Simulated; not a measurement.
TiN:
```
CELL_PARAMETERS angstrom
      0.00000     2.08580     2.08580
      2.08580     0.00000     2.08580
      2.08580     2.08580     0.00000
ATOMIC_POSITIONS crystal
  Ti 0.00000 0.00000 0.00000
  N  0.50000 0.50000 0.50000
```

Relaxed with LDA. Special points in fractions of this cell's reciprocal vectors: Γ (0.000, 0.000, 0.000); X (0.500, 0.000, 0.500); U (0.625, 0.250, 0.625); K (0.375, 0.375, 0.750); L (0.500, 0.500, 0.500); W (0.500, 0.250, 0.750).

Task: List the band energies nearest the Fermi level at these points for the unnamed program at the LDA level (PAW).

Result: In eV from the Fermi level; about four levels below and three above (degenerate sets whole), none deeper than 8.9 eV; … stands for higher levels left out; points with the same levels are listed once.

```
k                                below           above
-  -----------------------------------  --------------
Γ  -2.04 -2.04 -2.04 -0.67 -0.67 -0.67               …
X              -5.87 -3.31 -3.23 -3.23  1.79 2.62 2.62
U              -5.99 -5.80 -4.60 -0.48  2.17 2.53 4.01
L                    -8.36 -5.73 -5.73  1.85 1.85 2.58
W                    -5.58 -5.58 -5.55  1.01 1.01 2.62
```

Space group Fm-3m (rock salt). Symmetry was held in the LDA relaxation. The run is not spin-polarised. With an odd number of electrons in the cell and no spin polarisation, the count alone makes it a metal.

Potentials: the earlier of the program's two PAW sets. The files were generated under PBE; for other functionals the program regenerates the frozen cores, and for LDA and PBEsol the local potential too.
